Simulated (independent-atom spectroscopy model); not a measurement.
X-ray reflectivity of CeO₂ / Au / SrTiO₃

Calculated: specular X-ray reflectivity by Parratt recursion with Névot-Croce roughness and Henke factors; no beam divergence or background; θ is the grazing angle of incidence, not 2θ. Photon energy 17479.3 eV; layers from the top.

```
 layer  density (g/cm³)  thickness (nm)  roughness of its top (nm)
  CeO₂             7.19            3.96                       0.49
    Au            16.69            6.36                       0.57
SrTiO₃             5.12       substrate                       0.69
```

(θ (°), log₁₀ R): (0.090, -0.02), (0.130, -0.04), (0.170, -0.09), (0.210, -0.22), (0.250, -0.58), (0.290, -1.28), (0.330, -1.90), (0.370, -2.26), (0.410, -3.23), (0.450, -2.96), (0.490, -2.46), (0.530, -2.44), (0.570, -2.71), (0.610, -3.27), (0.650, -4.14), (0.690, -4.01), (0.730, -3.96), (0.770, -4.35), (0.810, -5.04), (0.850, -4.68), (0.890, -4.48), (0.930, -4.60), (0.970, -4.92), (1.010, -5.10), (1.050, -5.02), (1.090, -5.04), (1.130, -5.25), (1.170, -5.67), (1.210, -6.34), (1.250, -6.84), (1.290, -6.85), (1.330, -7.07), (1.370, -7.22), (1.410, -6.97), (1.450, -6.83), (1.490, -6.87), (1.530, -7.03), (1.570, -7.26), (1.610, -7.49), (1.650, -7.71)

The reflectivity stays below one half from 0.25° on. Away from its ends the grid shows 5 minima deeper than 0.02 in log₁₀ R, and log₁₀ R is -7.7 at 1.65°.
